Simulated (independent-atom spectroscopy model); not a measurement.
Model calculation of the refractive index n = 1 − δ + i β from Henke atomic scattering factors, independent atoms; the tables cover 30 eV to 30 keV.

The intended calculation: Sr₄Fe₃ClO₈, density 4.589 g/cm³, photon energy 2293.2 eV.

Question: This was typed. What does the program do?

```yaml
formula: Sr4Fe3ClO8
density: 4.589   # g/cm3
photon_energy: 2.2932   # eV
```

Answer: It refuses the input: photon energy outside the tables. The energy was typed in keV where eV is read. The sound input gives δ = 1.504e-04 and β = 3.832e-05.
